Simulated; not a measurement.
Input, command and steps of a relaxation.

```yaml
crystal:
  lattice:
    - [4.5510081005, 0.0, 0.0]
    - [0.0, 4.5510081005, 0.0]
    - [0.0, 0.0, 4.5510081005]
  atoms:
    - { symbol: Sr, position: [0.5, 0.5, 0.5] }
    - { symbol: Ba, position: [0.0, 0.0, 0.0] }
basis:
  ecutwfc: 420
kpoints:
  mp_grid: { grid: [10, 10, 10] }
hamiltonian:
  xc: pbesol
scf:
  occupations: { method: gaussian, width: 0.1 }
output:
  forces: true
  stress: true
  eigenvalues: true
relax:
  adjacent_minimum: "off"
  f_tol: 0.01
  max_steps: 60
  cell: { stress_tol: 0.1 }
```

```bash
dft run input.yaml --threads 1 --pin off --max-ram 2560MiB --backend cpu --events-out ev --progress --plain --runs-dir out
```

Theory: DFT PBEsol, scalar-relativistic, plane waves, PAW.

Of 5 frames 5 are shown, positions in Å and forces in eV/Å; the SCF threshold varies from step to step. Steps run on the plane waves of an earlier cell, with a Pulay correction in the pressure. The basis is chosen afresh for the last frame, the zero of the energies, and at times for earlier ones too; energy and pressure can step there, also at an unchanged geometry. Where two frames share a geometry here, they differ by under 2 meV/atom and 0.3 GPa.

```xyz
2
Lattice="4.5510 0.0000 0.0000 0.0000 4.5510 0.0000 0.0000 0.0000 4.5510" Properties=species:S:1:pos:R:3:forces:R:3 pbc="T T T" step=1 free_energy_over_end_meV_per_atom=43.93 pressure_GPa=2.00
Sr    2.2755    2.2755    2.2755    0.0000    0.0000    0.0000
Ba    0.0000    0.0000    0.0000    0.0000    0.0000    0.0000
2
Lattice="4.6365 0.0000 0.0000 0.0000 4.6365 0.0000 0.0000 0.0000 4.6365" Properties=species:S:1:pos:R:3:forces:R:3 pbc="T T T" step=2 free_energy_over_end_meV_per_atom=17.51 pressure_GPa=1.17
Sr    2.3182    2.3182    2.3182    0.0000    0.0000    0.0000
Ba    0.0000    0.0000    0.0000    0.0000    0.0000    0.0000
2
Lattice="4.7678 0.0000 0.0000 0.0000 4.7678 0.0000 0.0000 0.0000 4.7678" Properties=species:S:1:pos:R:3:forces:R:3 pbc="T T T" step=3 free_energy_over_end_meV_per_atom=0.45 pressure_GPa=0.14
Sr    2.3839    2.3839    2.3839    0.0000    0.0000    0.0000
Ba    0.0000    0.0000    0.0000    0.0000    0.0000    0.0000
2
Lattice="4.7865 0.0000 0.0000 0.0000 4.7865 0.0000 0.0000 0.0000 4.7865" Properties=species:S:1:pos:R:3:forces:R:3 pbc="T T T" step=4 free_energy_over_end_meV_per_atom=0.16 pressure_GPa=0.01
Sr    2.3933    2.3933    2.3933    0.0000    0.0000    0.0000
Ba    0.0000    0.0000    0.0000    0.0000    0.0000    0.0000
2
Lattice="4.7865 0.0000 0.0000 0.0000 4.7865 0.0000 0.0000 0.0000 4.7865" Properties=species:S:1:pos:R:3:forces:R:3 pbc="T T T" step=5 free_energy_over_end_meV_per_atom=0.00 pressure_GPa=0.01
Sr    2.3933    2.3933    2.3933    0.0000    0.0000    0.0000
Ba    0.0000    0.0000    0.0000    0.0000    0.0000    0.0000
```

The run took 23 s on 1 thread of Arm Neoverse V2 (shared host), peak memory 0.39 GiB.